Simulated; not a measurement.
## HfC: stiffness from a series of strains

```yaml
crystal:
  lattice:
    - [0.00000, 2.32500, 2.32500]
    - [2.32500, 0.00000, 2.32500]
    - [2.32500, 2.32500, 0.00000]
  atoms:
    - { symbol: Hf, position: [0.50000, 0.50000, 0.50000] }
    - { symbol: C, position: [0.00000, 0.00000, 0.00000] }
```

Atoms are numbered in the order listed.

The geometry is COD entry 1539502, unchecked; take it as a test cell.

Spin–orbit coupling is left out, though it moves levels of the heavy atoms by tenths of an eV or more.

These are results of an electronic-structure code, DFT, LDA, all-electron LAPW, scalar-relativistic, not measurements.

Settings: a Γ-centred 12×12×12 k mesh, Fermi–Dirac smearing of 0.05 eV, basis error target 0.25 meV/atom, no spin polarisation.

The strain is applied along the Cartesian axes of the cell as listed (the other components stay zero). Fractional coordinates are held (clamped ions).

σ is the change of stress from the unstrained cell, whose pressure is -11.78 GPa (positive in compression); in σ tension is positive, so slopes are stress–strain coefficients at that pressure. In a metal the k mesh adds noise.

Only quantities that a quadratic follows smoothly over the whole series are listed; rougher ones are left out.

| εxx = εyy | σzz (GPa) | σxx (GPa) |
| --- | --- | --- |
| -0.0200 | -3.71 | -12.53 |
| -0.0100 | -1.82 | -5.88 |
| 0.0000 | 0.00 | 0.00 |
| 0.0200 | 3.43 | 9.72 |

Problem. Fit the series and read off the stiffness at zero strain.

Solution. Least-squares fits y = p0 + p1 x + p2 x² to the rows give σzz (GPa): p1 = 178, p2 = -350; σxx (GPa): p1 = 556, p2 = -3500. So 2 C12 = 178 GPa and C11 + C12 = 556 GPa.

Problem. One run, at εxx = εyy = 0.0100, is withheld. Predict its row.

Solution. The fits give 1.75, 5.22; the run gave 1.75, 5.18.

Time and hardware: 5 timed runs behind this (inputs of 2 atoms) took 19 to 38 s of wall time each (median 37 s), on one thread of Intel Xeon 6975P-C (Granite Rapids) or Intel Xeon Platinum 8488C (Sapphire Rapids). Launch command: `dft run input.yaml --threads 1 --pin off --max-ram 3072MiB --backend cpu --events-out ev --progress --plain --runs-dir out`. The hosts were shared, and the program was a development build.
